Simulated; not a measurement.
Input file for the program:

Input:
```yaml
crystal:
  lattice:
    - [3.3099999625, 0.0, 0.0]
    - [-1.6549999813, 2.8665440541, 0.0]
    - [0.0, 0.0, 5.27614]
  atoms:
    - { symbol: Sc, position: [0.3333333333, 0.6666666667, 0.75] }
    - { symbol: Sc, position: [0.6666666667, 0.3333333333, 0.25] }
kpoints:
  mp_grid: { grid: [11, 11, 6] }
basis: { xc_grid: 2 }
hamiltonian:
  xc: pbe
  dispersion: d3bj
  pseudopotentials: { kind: paw }
scf:
  occupations: { method: gaussian, width: 0.1 }
relax:
  f_tol: 0.02
  max_steps: 150
  cell: {}
output: { eigenvalues: true }
```

Output (shortened):

```
Pseudopotential: Sc, paw, valence charge 11
Functional definition: PBE
Crystal: 2 atoms, lattice volume = 50.061 Å³
Basis set: ecut = 420 eV, 989 PW (Γ), exchange–correlation on 48×48×72 points (8 copies of the dense FFT grid, shifted against one another)
Bands: 15, of which v1, the nominal top of the filled ones, is band 11 counted from 1 (10 counted from 0)
Symmetry: 24 space group operations
Space group: P63/mmc (ITA 194), of the structure as read, at distance tolerance 3.7e-5 Å
k-points: 64 of 726
SCF iter   1: F=—  HF=-4272.386354 eV  |F-HF|=—  |Δ(HF+E_count)|=         —  Δρ=1.94e-3  dr2=1.72e-3  ethr=1.77e-3  ⟨swp⟩=3.1  Hψ=3932  notcnv=0
preconditioner: auto → none
SCF iter   2: F=—  HF=-4272.385666 eV  |F-HF|=—  |Δ(HF+E_count)|=   6.88e-4  Δρ=1.17e-3  dr2=7.07e-4  ethr=7.84e-6  ⟨swp⟩=1.1  Hψ=1536  notcnv=0
SCF iter   3: F=—  HF=-4272.385710 eV  |F-HF|=—  |Δ(HF+E_count)|=   4.38e-5  Δρ=1.32e-4  dr2=8.52e-6  ethr=3.21e-6  ⟨swp⟩=2.0  Hψ=1136  notcnv=0
SCF iter   4: F=—  HF=-4272.385683 eV  |F-HF|=—  |Δ(HF+E_count)|=   2.70e-5  Δρ=2.57e-5  dr2=2.73e-7  ethr=3.87e-8  ⟨swp⟩=2.5  Hψ=1612  notcnv=0
iter 5 did not close the SCF: its close was put off for the readings that it lacked (scf_convergence_deferred on its scf_iter line)
SCF iter   5: F=-4272.385683 eV  HF=-4272.385683 eV  |F-HF|=4.08e-9  |Δ(HF+E_count)|=   1.06e-8  Δρ=4.52e-6  dr2=4.50e-9  ethr=1.24e-9  ⟨swp⟩=2.1  Hψ=1576  notcnv=0
SCF iter   6: F=-4272.385683 eV  HF=-4272.385683 eV  |F-HF|=1.36e-11  |Δ(HF+E_count)|=   4.46e-9  Δρ=7.54e-7  dr2=2.14e-10  ethr=2.05e-11  ⟨swp⟩=1.2  Hψ=2986  notcnv=0
SCF 1 converged in 6 iterations: F = -4272.385683 eV  dr2 = 2.14e-10
relax step   1: F+E_penalty+E_count = -4272.38568252 eV  Δ(F+E_penalty+E_count) = +0.000e0 eV  max|allowed force component| = 8.327e-17 eV/Å  Δτ_max = 0.0000 Å  P = -3.295 GPa  Ω = 50.061 Å³  (6 SCF iters, dr2 threshold 1.00e-7 eV, accepted)
Crystal: 2 atoms, lattice volume = 46.324 Å³
Basis set: ecut = 420 eV, 929 PW (Γ), exchange–correlation on 48×48×72 points (8 copies of the dense FFT grid, shifted against one another)
iter 1 solved again at ethr=8.59e-7 eV; its pass at ethr=3.10e-3 eV (dr2=1.89e-4 eV) is discarded
SCF iter   1: F=—  HF=-4272.423431 eV  |F-HF|=—  |Δ(HF+E_count)|=         —  Δρ=9.18e-4  dr2=1.98e-4  ethr=8.59e-7  ⟨swp⟩=1.9  Hψ=7175  notcnv=0
preconditioner: auto → none
SCF iter   2: F=—  HF=-4272.423592 eV  |F-HF|=—  |Δ(HF+E_count)|=   1.60e-4  Δρ=4.72e-4  dr2=5.00e-5  ethr=8.59e-7  ⟨swp⟩=1.6  Hψ=1063  notcnv=0
SCF iter   3: F=—  HF=-4272.423675 eV  |F-HF|=—  |Δ(HF+E_count)|=   8.30e-5  Δρ=3.30e-5  dr2=2.86e-7  ethr=2.27e-7  ⟨swp⟩=2.0  Hψ=1155  notcnv=0
iter 4 did not close the SCF: its close was put off for the readings that it lacked (scf_convergence_deferred on its scf_iter line)
SCF iter   4: F=-4272.423674 eV  HF=-4272.423674 eV  |F-HF|=1.48e-8  |Δ(HF+E_count)|=   1.41e-7  Δρ=7.31e-6  dr2=2.30e-8  ethr=1.30e-9  ⟨swp⟩=2.0  Hψ=1685  notcnv=0
iter 5 did not close the SCF: its close was put off for the readings that it lacked (scf_convergence_deferred on its scf_iter line)
SCF iter   5: F=-4272.423674 eV  HF=-4272.423674 eV  |F-HF|=1.03e-10  |Δ(HF+E_count)|=   6.48e-9  Δρ=9.64e-7  dr2=2.30e-10  ethr=1.05e-10  ⟨swp⟩=2.8  Hψ=1687  notcnv=0
SCF iter   6: F=-4272.423674 eV  HF=-4272.423674 eV  |F-HF|=2.73e-12  |Δ(HF+E_count)|=  5.28e-11  Δρ=2.28e-7  dr2=1.25e-11  ethr=1.05e-12  ⟨swp⟩=1.1  Hψ=2665  notcnv=0
SCF 2 converged in 6 iterations: F = -4272.423674 eV  dr2 = 1.25e-11
relax step   2: F+E_penalty+E_count = -4272.42367442 eV  Δ(F+E_penalty+E_count) = -3.799e-2 eV  max|allowed force component| = 6.476e-17 eV/Å  Δτ_max = 0.0000 Å  P = +0.740 GPa  Ω = 46.324 Å³  energy of the carried Pulay correction = +5.738e-4 eV  (6 SCF …
Crystal: 2 atoms, lattice volume = 46.919 Å³
Basis set: ecut = 420 eV, 953 PW (Γ), exchange–correlation on 48×48×72 points (8 copies of the dense FFT grid, shifted against one another)
iter 1 solved again at ethr=4.72e-8 eV; its pass at ethr=3.10e-3 eV (dr2=1.04e-5 eV) is discarded
SCF iter   1: F=—  HF=-4272.425305 eV  |F-HF|=—  |Δ(HF+E_count)|=         —  Δρ=1.71e-4  dr2=1.21e-5  ethr=4.72e-8  ⟨swp⟩=2.8  Hψ=7062  notcnv=0
preconditioner: auto → none
SCF iter   2: F=—  HF=-4272.425264 eV  |F-HF|=—  |Δ(HF+E_count)|=   4.09e-5  Δρ=7.69e-5  dr2=2.14e-6  ethr=4.72e-8  ⟨swp⟩=1.9  Hψ=1052  notcnv=0
iter 3 did not close the SCF: its close was put off for the readings that it lacked (scf_convergence_deferred on its scf_iter line)
SCF iter   3: F=-4272.425266 eV  HF=-4272.425266 eV  |F-HF|=1.48e-8  |Δ(HF+E_count)|=   1.80e-6  Δρ=9.46e-6  dr2=2.61e-8  ethr=9.71e-9  ⟨swp⟩=2.0  Hψ=1138  notcnv=0
iter 4 did not close the SCF: its close was put off for the readings that it lacked (scf_convergence_deferred on its scf_iter line)
SCF iter   4: F=-4272.425266 eV  HF=-4272.425266 eV  |F-HF|=1.29e-9  |Δ(HF+E_count)|=   2.16e-8  Δρ=2.46e-6  dr2=2.75e-9  ethr=1.19e-10  ⟨swp⟩=2.0  Hψ=1667  notcnv=0
iter 5 did not close the SCF: its close was put off for the readings that it lacked (scf_convergence_deferred on its scf_iter line)
SCF iter   5: F=-4272.425266 eV  HF=-4272.425266 eV  |F-HF|=2.73e-12  |Δ(HF+E_count)|=  3.39e-10  Δρ=1.97e-7  dr2=8.26e-12  ethr=1.25e-11  ⟨swp⟩=2.8  Hψ=1706  notcnv=0
SCF iter   6: F=-4272.425266 eV  HF=-4272.425266 eV  |F-HF|=1.82e-12  |Δ(HF+E_count)|=  4.55e-12  Δρ=3.59e-8  dr2=2.60e-13  ethr=1.00e-12  ⟨swp⟩=1.0  Hψ=2176  notcnv=0
SCF 3 converged in 6 iterations: F = -4272.425266 eV  dr2 = 2.60e-13
relax step   3: F+E_penalty+E_count = -4272.42526612 eV  Δ(F+E_penalty+E_count) = -1.592e-3 eV  max|allowed force component| = 7.864e-17 eV/Å  Δτ_max = 0.0000 Å  P = -0.019 GPa  Ω = 46.919 Å³  energy of the carried Pulay correction = +4.767e-4 eV  (6 SCF …
Crystal: 2 atoms, lattice volume = 46.900 Å³
iter 1 solved again at ethr=6.07e-10 eV; its pass at ethr=3.10e-3 eV (dr2=1.34e-7 eV) is discarded
SCF iter   1: F=—  HF=-4272.425324 eV  |F-HF|=—  |Δ(HF+E_count)|=         —  Δρ=3.09e-5  dr2=2.54e-7  ethr=6.07e-10  ⟨swp⟩=3.2  Hψ=6874  notcnv=0
preconditioner: auto → none
SCF iter   2: F=—  HF=-4272.425281 eV  |F-HF|=—  |Δ(HF+E_count)|=   4.32e-5  Δρ=1.41e-5  dr2=4.62e-8  ethr=6.07e-10  ⟨swp⟩=2.8  Hψ=1627  notcnv=0
iter 3 did not close the SCF: its close was put off for the readings that it lacked (scf_convergence_deferred on its scf_iter line)
SCF iter   3: F=-4272.425281 eV  HF=-4272.425281 eV  |F-HF|=6.69e-10  |Δ(HF+E_count)|=   2.46e-8  Δρ=1.98e-6  dr2=8.86e-10  ethr=2.10e-10  ⟨swp⟩=2.4  Hψ=1339  notcnv=0
iter 4 did not close the SCF: its close was put off for the readings that it lacked (scf_convergence_deferred on its scf_iter line)
SCF iter   4: F=-4272.425281 eV  HF=-4272.425281 eV  |F-HF|=8.19e-12  |Δ(HF+E_count)|=  7.36e-10  Δρ=1.68e-7  dr2=1.04e-11  ethr=4.03e-12  ⟨swp⟩=2.3  Hψ=1374  notcnv=0
iter 5 did not close the SCF: its close was put off for the readings that it lacked (scf_convergence_deferred on its scf_iter line)
SCF iter   5: F=-4272.425281 eV  HF=-4272.425281 eV  |F-HF|=1.82e-12  |Δ(HF+E_count)|=  9.09e-13  Δρ=2.81e-8  dr2=2.02e-13  ethr=1.00e-12  ⟨swp⟩=1.0  Hψ=960  notcnv=0
iter 6 did not close the SCF: its close was put off for the readings that it lacked (scf_convergence_deferred on its scf_iter line)
SCF iter   6: F=-4272.425281 eV  HF=-4272.425281 eV  |F-HF|=9.09e-13  |Δ(HF+E_count)|=  9.09e-13  Δρ=5.30e-9  dr2=5.15e-15  ethr=1.00e-12  ⟨swp⟩=1.0  Hψ=960  notcnv=0
SCF iter   7: F=-4272.425281 eV  HF=-4272.425281 eV  |F-HF|=0.00e0  |Δ(HF+E_count)|=    0.00e0  Δρ=7.16e-10  dr2=1.81e-16  ethr=1.00e-12  ⟨swp⟩=1.0  Hψ=2176  notcnv=0
SCF 4 converged in 7 iterations: F = -4272.425281 eV  dr2 = 1.81e-16
relax step   4: F+E_penalty+E_count = -4272.42528096 eV  Δ(F+E_penalty+E_count) = -1.484e-5 eV  max|allowed force component| = 7.864e-17 eV/Å  Δτ_max = 0.0000 Å  P = +0.001 GPa  Ω = 46.900 Å³  energy of the carried Pulay correction = +4.796e-4 eV  (7 SCF …
Crystal: 2 atoms, lattice volume = 46.900 Å³
iter 1 solved again at ethr=2.49e-9 eV; its pass at ethr=3.10e-3 eV (dr2=5.47e-7 eV) is discarded
SCF iter   1: F=—  HF=-4272.424847 eV  |F-HF|=—  |Δ(HF+E_count)|=         —  Δρ=9.91e-5  dr2=5.84e-7  ethr=2.49e-9  ⟨swp⟩=3.0  Hψ=6633  notcnv=0
preconditioner: auto → none
SCF iter   2: F=—  HF=-4272.424804 eV  |F-HF|=—  |Δ(HF+E_count)|=   4.27e-5  Δρ=4.88e-5  dr2=1.38e-7  ethr=2.49e-9  ⟨swp⟩=2.0  Hψ=1571  notcnv=0
SCF iter   3: F=—  HF=-4272.424805 eV  |F-HF|=—  |Δ(HF+E_count)|=   1.95e-7  Δρ=3.54e-6  dr2=3.00e-9  ethr=6.29e-10  ⟨swp⟩=2.4  Hψ=1668  notcnv=0
SCF iter   4: F=—  HF=-4272.424805 eV  |F-HF|=—  |Δ(HF+E_count)|=  1.18e-11  Δρ=7.26e-7  dr2=5.92e-11  ethr=1.37e-11  ⟨swp⟩=2.2  Hψ=1588  notcnv=0
iter 5 did not close the SCF: its close was put off for the readings that it lacked (scf_convergence_deferred on its scf_iter line)
SCF iter   5: F=-4272.424805 eV  HF=-4272.424805 eV  |F-HF|=0.00e0  |Δ(HF+E_count)|=  5.37e-11  Δρ=5.38e-8  dr2=4.40e-13  ethr=1.00e-12  ⟨swp⟩=1.0  Hψ=960  notcnv=0
SCF iter   6: F=-4272.424805 eV  HF=-4272.424805 eV  |F-HF|=2.73e-12  |Δ(HF+E_count)|=  3.64e-12  Δρ=7.34e-9  dr2=9.15e-15  ethr=1.00e-12  ⟨swp⟩=3.0  Hψ=3436  notcnv=0
SCF 5 converged in 6 iterations: F = -4272.424805 eV  dr2 = 9.15e-15
relax step   5: F+E_penalty+E_count = -4272.42480451 eV  Δ(F+E_penalty+E_count) = +4.765e-4 eV  max|allowed force component| = 1.110e-16 eV/Å  Δτ_max = 0.0000 Å  P = -0.001 GPa  Ω = 46.900 Å³  stress off target by 2.09e-3 GPa  SCF on the basis re-selected at …
basis re-selected at this cell: Δ(F+E_penalty+E_count) = +4.765e-4 eV, ΔP = -0.001 GPa vs the last step
the relaxation is at rest under the 24 symmetry operations that the run kept from its start: a minimum is not shown …
SCF converged after 6 iterations
Free energy (F): -4272.424805 eV
Harris-Foulkes:  -4272.424805 eV  (|F-HF|=2.73e-12)
Internal energy: -4272.407017 eV  (E = F + TS)
E sigma→0 (E₀):  -4272.415911 eV
Entropy (-TS):   -0.017788 eV (-8.894 meV/atom)
Fermi energy:    9.836673 eV
--- Per-component energies (eV) ---
  E_band       = -322.773594
  E_kinetic    = 522.342100
  E_local      = -1645.697466  (includes V_loc(G=0)·N_el)
  E_nonlocal   = 166.939131
  E_hartree    = 562.215641
  E_xc         = -208.698921
  E_vxc        = -258.360648  (∫ρ·V_xc dr)
  E_paw        = -1911.202381  (= ΣΔE_a)
  E_vpaw       = -232.428012  (= ΣTr[D̂ρ^β])
  E_aug_tail   = 0.000020  (compensation charges beyond the density's cutoff)
  E_ewald      = -1757.488038
  E_disp       = -0.817104  (pairwise vdW)
  E_smearing   = -0.017788  (= −TS)
  E_closure    =  0.000000  (closes the sum)
  Σ components = -4272.424805   (vs F -4272.424805, Δ=0.00e0)
  [band-id]    e_kinetic+e_local+e_nonlocal+2·e_hartree+e_vxc+e_vpaw+e_augmentation_tail = -322.773591   (vs E_band -322.773594, Δ=2.21e-6)
--- Forces (eV/Å), atoms counted from 1 ---
  atom   1  Sc     0.00000000     0.00000000     0.00000000
  atom   2  Sc     0.00000000     0.00000000     0.00000000
  max |Σ_I F_I| component: 1.85e-17 eV/Å
--- Stress (GPa, compression-positive) ---
        0.000022       0.000000       0.000000
        0.000000       0.000022       0.000000
        0.000000       0.000000      -0.002090
  P = ⅓ Tr σ = -0.0007 GPa (-0.007 kbar)
--- Band table (eV; the first three rows and the last of 64) ---
  k-point 0: bands = ["-39.4509", "-39.3624", "-18.3236", "-17.9189", "-17.9189", "-17.8401", "-17.8401", "-17.8062", "4.6251", "8.1417", "10.5813", "11.4872", "11.4872", "11.7838", "11.9739"]
  k-point 1: bands = ["-39.4450", "-39.3684", "-18.2902", "-17.9137", "-17.9137", "-17.8454", "-17.8454", "-17.8423", "4.8217", "7.8994", "10.4865", "11.3950", "11.3950", "11.6497", "11.8515"]
  k-point 2: bands = ["-39.4289", "-39.3847", "-18.1982", "-17.9396", "-17.8993", "-17.8993", "-17.8599", "-17.8599", "5.3851", "7.1747", "10.5277", "11.2952", "11.3215", "11.3215", "11.6013"]
  k-point 63: bands = ["-39.3626", "-39.3626", "-18.2218", "-18.2218", "-18.0783", "-18.0783", "-17.8927", "-17.8927", "9.1840", "9.1840", "9.9070", "9.9070", "10.1376", "10.1376", "12.3384"]
--- Relaxed structure (4 steps of the walk, 4 accepted, 1 SCFs on fresh bases) ---
  F+E_penalty+E_count = -4272.42480451 eV   max|allowed force component| = 1.110e-16 eV/Å   (the final SCF, on the basis selected at the relaxed cell)
  cell:  # Å, volume = 46.9001 Å³
    - [3.2667138328894376, 2.849008902011979e-11, 0.0]
    - [-1.6333569164693917, 2.8290571661620416, 0.0]
    - [0.0, 0.0, 5.074819075142862]
  atoms:
    - { symbol: Sc, position: [0.3333333333333333, 0.6666666666666667, 0.7500000000000001] }
    - { symbol: Sc, position: [0.6666666666666666, 0.3333333333333333, 0.25] }
```

Cost: roughly 12 core-seconds on shared cores.

Space group P6_3/mmc (hcp (Mg type)). Symmetry was held in the PBE+D3(BJ) relaxation. No spin polarisation was allowed. The pairwise dispersion correction was not fitted to metals.

Potentials: the later of the program's two PAW sets.

The program is a plane-wave DFT code.
